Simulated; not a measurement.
Rb$_{3}$CrF$_{6}$ in space group Fm-3m (No. 225; Rb on 8c, Rb on 4b, Cr on 4a, F on 24e) at seven volumes, r²SCAN in a plane-wave PAW code, atoms relaxed at each in a fixed cubic cell. One row is withheld.

```json
[
 {"V (Å³/atom)": "16.747", "P (GPa)": "4.93", "gap on the k-mesh (eV)": "3.92"},
 {"V (Å³/atom)": "17.299", "P (GPa)": "2.94", "gap on the k-mesh (eV)": "3.86"},
 {"V (Å³/atom)": "17.851", "P (GPa)": "?", "gap on the k-mesh (eV)": "?"},
 {"V (Å³/atom)": "18.403", "P (GPa)": "-0.01", "gap on the k-mesh (eV)": "3.77"},
 {"V (Å³/atom)": "18.955", "P (GPa)": "-1.09", "gap on the k-mesh (eV)": "3.73"},
 {"V (Å³/atom)": "19.507", "P (GPa)": "-1.98", "gap on the k-mesh (eV)": "3.69"},
 {"V (Å³/atom)": "20.059", "P (GPa)": "-2.70", "gap on the k-mesh (eV)": "3.66"}
]
```

Question: Fit the shown pressures and predict the withheld one.

Answer: Third-order Birch–Murnaghan: P = (3/2)B₀(x^(7/2) − x^(5/2))[1 + (3/4)(B′ − 4)(x − 1)] with x = (V₀/V)^(2/3). Least squares on the six rows gives V₀ = 18.399 Å³/atom, B₀ = 40.03 GPa, B′ = 5.73. At V = 17.851, x = 1.0204 and P = 1.32 GPa. The run itself gave 1.33 GPa.

Question: Do the same for the gap.

Answer: A parabola in y = ln(V/V₀) gives E_g = 3.77 + (-1.4)y + (2)y² eV; at y = -0.0302 that is 3.81 eV. The run gave 3.81 eV.

The workflow started from a Materials Project entry (that database holds measured and hypothetical structures alike); the Crystallography Open Database copy checked does not list it. Its standing as an ambient phase is unchecked. The r²SCAN relaxation kept the symmetry of its start; whether a distortion lowers the energy is not shown. The final state is ferromagnetic, chosen from 3 collinear starts compared on coarse meshes (ties went to the first, and starts can fall back to one state), not a proven ground state. Other orbital occupations within this spin state were not tried. No Hubbard U is applied. Scalar-relativistic: spin–orbit coupling is off unless named, which matters more the heavier the elements.

Potentials: the later of the program's two PAW sets.
